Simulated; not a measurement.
# The Cr–Ge system

These are results of an electronic-structure code, DFT PBE, scalar-relativistic, plane waves, PAW, not measurements. Settings: cutoff 420 eV, Γ-centred meshes spaced at most about 0.3 Å⁻¹, and about 0.25 Å⁻¹ or finer for metals (2π included), Gaussian smearing. Spin is collinear in cells that carry moments; the others ran without spin or lost their moments.

Energies over the elements count from the elements' standard structures at the same level, with no fitted energy shifts.

All energies are static (0 K, no zero-point motion). A magnetic state wasn't ruled out in cells without spin, among them Cr3Ge Pm-3n, Cr5Ge3 I4/mcm. Another magnetic order may lie lower.

Database cells and invented structures were relaxed alike (other known phases may be missing); the table has the lowest at each composition. Materials Project cells can be hypothetical. The lowest database cell of Ge (-0.003) lies slightly below the reference, and the hull starts from that value.

| phase | lowest structure | reached from | V (Å³/atom) | ΔE_f (eV/atom) | above hull (eV/atom) | gap on mesh (eV) | sum of site moments (μB/atom) |
| --- | --- | --- | --- | --- | --- | --- | --- |
| Cr3Ge | Pm-3n (No. 223) | a Materials Project cell | 12.0 | -0.110 | 0.000 | 0.00 | - |
| Cr5Ge3 | I4/mcm (No. 140) | a Materials Project cell | 12.7 | 0.025 | 0.117 | 0.00 | - |
| CrGe | P2_13 (No. 198) | a Materials Project cell | 13.6 | 0.020 | 0.095 | 0.00 | 0.44 |
| CrGe3 | Pm-3m (No. 221) | Cu3Au (L1_2) type (Pm-3m) | 17.5 | 0.335 | 0.374 | 0.00 | 0.86 |

On the hull of the phases computed: Cr3Ge.

CrGe in this cell would release 95 meV/atom by parting into 33.3 % Ge + 66.7 % Cr3Ge (shares of atoms). Cr5Ge3 in this cell would release 117 meV/atom by parting into 16.7 % Ge + 83.3 % Cr3Ge (shares of atoms). CrGe3 in this cell would release 0.37 eV/atom by parting into 66.7 % Ge + 33.3 % Cr3Ge (shares of atoms). Some structure types and database cells were kept out of the candidates from the start, so a known form may be missing.
